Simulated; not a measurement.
PtS-type AcS

Level of theory: DFT, PBEsol, scalar-relativistic, no spin polarisation; plane waves to 600 eV with PAW datasets, Γ-centred 8×8×4 mesh, 0.05 eV Gaussian smearing; PAW files: the program's generated set soft_2.

```cif
data_structure
_symmetry_space_group_name_H-M 'P4_2/mmc'
_symmetry_Int_Tables_number 131
_cell_length_a 4.4831
_cell_length_b 4.4831
_cell_length_c 7.4159
_cell_angle_alpha 90.000
_cell_angle_beta 90.000
_cell_angle_gamma 90.000
_cell_volume 149.05
loop_
_atom_site_label
_atom_site_type_symbol
_atom_site_symmetry_multiplicity
_atom_site_Wyckoff_symbol
_atom_site_fract_x
_atom_site_fract_y
_atom_site_fract_z
_atom_site_occupancy
Ac1 Ac 2 c 0.00000 0.50000 0.00000 1
S1 S 2 e 0.00000 0.00000 0.25000 1
```

The start was a prototype's sites filled with these elements, not a measured cell.

The cell above was scaled in volume, and shape and atoms were relaxed at each volume within its symmetry. Energies are counted from the cell above.

The cell is relaxed to zero pressure at this level.

| V (Å³/atom) | ΔE (meV/atom) | P from the stress (GPa) |
| --- | --- | --- |
| 35.771 | 8.50 | 1.96 |
| 36.517 | 1.95 | 0.92 |
| 37.262 | 0.00 | -0.03 |
| 38.007 | 2.24 | -0.91 |
| 38.752 | 8.30 | -1.70 |

**Question.** Do the energies and the pressures agree? Compare −ΔE/ΔV between neighbouring points (1 meV/Å³ = 0.1602 GPa) with the mean of their pressures.

**Answer.** 
| interval (Å³/atom) | −ΔE/ΔV (GPa) | mean P (GPa) |
| --- | --- | --- |
| 35.77 to 36.52 | 1.4 | 1.4 |
| 36.52 to 37.26 | 0.4 | 0.4 |
| 37.26 to 38.01 | -0.5 | -0.5 |
| 38.01 to 38.75 | -1.3 | -1.3 |
They differ by 0.03 GPa at most.

**Question.** What do the two routes give for V0, B0 and B0′?

**Answer.** A third-order Birch–Murnaghan fit of the energies: V0 = 37.22 Å³/atom, B0 = 45 GPa, B0′ = 3.6. A polynomial of P in ln V, with B = −dP/d ln V at P = 0: V0 = 37.23 Å³/atom, B0 = 46 GPa, B0′ = 3.5.

B0·V0 = 45.2 GPa × 37.22 Å³ = 10.50 eV/atom sets the scale: near the minimum ΔE ≈ ½ B0 V0 x², with x = V/V0 − 1, and a pressure of 0.5 GPa squeezes the volume by about 1 %. At the ends of the curve: x = −3.9 % predicts 8.0 meV/atom and the run gives 8.5; x = +4.1 % predicts 8.8 meV/atom and the run gives 8.3. The lopsidedness is anharmonic: atoms resist being pushed together more than being pulled apart.

No spin–orbit coupling, a notable omission for heavy elements. The run is a metal.

Wall time of the runs with 4 atoms in the input, where recorded: PBEsol fixed-volume relaxation, 19 s; PBEsol single point, 35 s. They ran on 4 threads (processor not recorded). Launch command: `dft run input.yaml --threads 4 --pin off --max-ram 4096MiB --backend cpu --events-out ev --progress --plain --runs-dir out`. The times give a sense of scale, and aren't a controlled comparison. The program was a development build.
